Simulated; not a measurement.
Task: Each is relaxed and computed with an electronic-structure code at the PBE level (PAW). Which is the only metal?
A. HfSiO4, I4_1/amd (Hf on 4a, Si on 4b, O on 16h)
B. HfO2, P6_3/mmc (Hf on 2c, O on 4f)
C. HfGe, P6/mmm (Hf on 3f, Ge on 1a, Ge on 2d)
D. BaHfO3, cubic perovskite

Result: C, HfGe, P6/mmm (Hf on 3f, Ge on 1a, Ge on 2d). HfGe: metal; BaHfO3: gap 3.62 eV (indirect); HfO2: gap 1.78 eV (indirect); HfSiO4: gap 5.31 eV (indirect). Constructed cells (a structure type filled with these elements, in neither database checked): HfGe, P6/mmm (Hf on 3f, Ge on 1a, Ge on 2d); HfO2, P6_3/mmc (Hf on 2c, O on 4f). Not the usual ambient phase: HfO2, P6_3/mmc (Hf on 2c, O on 4f). Weakly bound layers, chains or molecules computed without a dispersion correction, so cells and soft constants are ill determined: HfO2, P6_3/mmc (Hf on 2c, O on 4f). All cells were relaxed under the symmetry of their starts (and spin orders); stability against distortions was not tested throughout. Rows with no word on spin ran without spin polarisation. Scalar-relativistic: spin–orbit coupling is off unless named, which matters more the heavier the elements.

Potentials: the later of the program's two PAW sets.
